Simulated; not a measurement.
PaGe2 (AlB2-type structure, lowered slightly to Cmmm when read at 0.01 Å)

Level of theory: DFT, PBE+U (U_eff = 3 eV on Pa 5f), scalar-relativistic, collinear spin; plane waves to 420 eV with PAW datasets, 8×8×8 k-mesh, Gaussian smearing of 0.05 eV; PAW files: the program's generated set soft_2.

```cif
data_structure
_symmetry_space_group_name_H-M 'P 1'
_symmetry_Int_Tables_number 1
_cell_length_a 4.4129
_cell_length_b 4.4129
_cell_length_c 3.9979
_cell_angle_alpha 90.000
_cell_angle_beta 90.000
_cell_angle_gamma 119.862
_cell_volume 67.52
loop_
_atom_site_label
_atom_site_type_symbol
_atom_site_fract_x
_atom_site_fract_y
_atom_site_fract_z
_atom_site_occupancy
Pa1 Pa 0.00000 0.00000 0.00000 1
Ge1 Ge 0.33364 0.66636 0.50000 1
Ge2 Ge 0.66636 0.33364 0.50000 1
```

The structure was built from a prototype; whether the compound forms in it isn't claimed.

Magnetic state: ferromagnetic, site spin moments Pa 0.97 μB.

Question: Which orbitals carry the states at the Fermi level, and how many states are there?

Answer: Within 0.1 eV of it: Pa 6d 31 %, Ge 4p 30 %, Pa 5f 29 % (shares among the projected shells). The density of states at the Fermi level is about 1.6 states/eV per cell, averaged over 0.3 eV.

Density of states (tetrahedra, averaged over 0.4 eV; states/eV per cell of 3 atoms; energy in eV from the Fermi level; projections on Löwdin-orthogonalised atomic orbitals, summed over sites):

```
    E  total  Ge 4p  Pa 5f up  Pa 5f down  Pa 6d up  Pa 6d down
-7.65    0.7    0.2       0.0         0.0       0.0         0.0
-7.25    0.5    0.2       0.0         0.0       0.0         0.0
-6.85    0.4    0.1       0.0         0.0       0.0         0.0
-6.45    0.3    0.1       0.0         0.0       0.0         0.0
-6.05    0.3    0.1       0.0         0.0       0.0         0.0
-5.65    0.3    0.1       0.0         0.0       0.0         0.0
-5.25    0.4    0.2       0.0         0.0       0.0         0.0
-4.85    0.6    0.4       0.0         0.0       0.0         0.0
-4.45    1.5    1.0       0.0         0.0       0.1         0.1
-4.05    1.9    1.3       0.0         0.0       0.1         0.2
-3.65    1.4    1.0       0.0         0.0       0.1         0.1
-3.25    1.2    0.8       0.0         0.0       0.1         0.1
-2.85    1.0    0.6       0.0         0.0       0.1         0.1
-2.45    2.4    1.2       0.2         0.0       0.4         0.3
-2.05    3.5    1.4       0.7         0.0       0.6         0.6
-1.65    3.1    0.7       1.4         0.0       0.4         0.4
-1.25    1.0    0.3       0.2         0.0       0.2         0.2
-0.85    1.4    0.5       0.1         0.1       0.3         0.2
-0.45    2.2    0.7       0.2         0.2       0.3         0.4
-0.05    1.7    0.5       0.3         0.2       0.2         0.3
 0.35    2.2    0.5       0.5         0.3       0.3         0.3
 0.75    3.0    0.4       1.1         0.5       0.4         0.4
 1.15    6.3    0.3       3.8         1.2       0.4         0.4
 1.55   10.9    0.2       5.7         3.8       0.5         0.4
 1.95    9.4    0.3       1.5         5.9       0.7         0.6
 2.35    4.4    0.4       0.5         2.0       0.6         0.5
 2.75    4.6    0.5       0.4         1.7       0.9         0.6
 3.15    3.9    0.6       0.2         0.7       0.8         0.9
 3.55    3.2    0.6       0.1         0.2       0.7         0.8
 3.95    2.6    0.7       0.1         0.1       0.5         0.7
 4.35    2.5    0.8       0.1         0.1       0.5         0.5
 4.75    2.2    0.9       0.0         0.1       0.3         0.4
 5.15    2.3    0.9       0.0         0.0       0.3         0.4
 5.55    2.0    0.9       0.0         0.0       0.3         0.3
 5.95    1.9    0.8       0.0         0.0       0.2         0.2
```

Open d and f shells can converge to several self-consistent states; this is the one that the run reached. For elements this heavy, spin–orbit coupling would shift levels and gaps; it isn't included here. Site moments are of spin, integrated over atomic spheres. A U this large suits insulating oxides and halides; in metallic or weakly ionic compounds it tends to overlocalise the f shell and to swell the cell, often by several per cent. Moments, order and f weight that it makes in a metal aren't predictions. Only parallel moments were tried, so the real magnetic order may be another.

Time and hardware: the run behind this (3 atoms in its input, 2 SCF iterations) took 2.6 min of wall time on 2 threads (processor not recorded). The program was a development build.
